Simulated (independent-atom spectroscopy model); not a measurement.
X-ray reflectivity of Al₂O₃ / MgO / SiC

Model calculation of the specular X-ray reflectivity by Parratt recursion with Névot-Croce roughness and Henke factors; no beam divergence or background; θ is the grazing angle of incidence, not 2θ. Photon energy 6930.3 eV; layers from the top.

```
layer  density (g/cm³)  thickness (nm)  roughness of its top (nm)
Al₂O₃             3.68            17.7                       0.11
  MgO             3.32             2.8                        0.3
  SiC             3.21       substrate                       0.11
```

```csv
θ (°),log₁₀ R
0.1,0.00
0.15,-0.01
0.2,-0.01
0.25,-0.02
0.3,-0.05
0.35,-0.57
0.4,-1.25
0.45,-1.58
0.5,-1.69
0.55,-1.89
0.6,-2.16
0.65,-2.38
0.7,-2.48
0.75,-2.55
0.8,-2.66
0.85,-2.82
0.9,-2.98
0.95,-3.09
1,-3.13
1.05,-3.17
1.1,-3.26
1.15,-3.39
1.2,-3.53
1.25,-3.59
1.3,-3.59
1.35,-3.61
1.4,-3.70
1.45,-3.85
1.5,-3.96
1.55,-3.95
1.6,-3.93
1.65,-3.97
1.7,-4.10
1.75,-4.23
1.8,-4.27
1.85,-4.22
1.9,-4.22
1.95,-4.31
2,-4.44
2.05,-4.52
```

The reflectivity stays below one half from 0.35° on. Away from its ends the grid shows 2 minima deeper than 0.02 in log₁₀ R, and log₁₀ R is -4.5 at 2.05°.
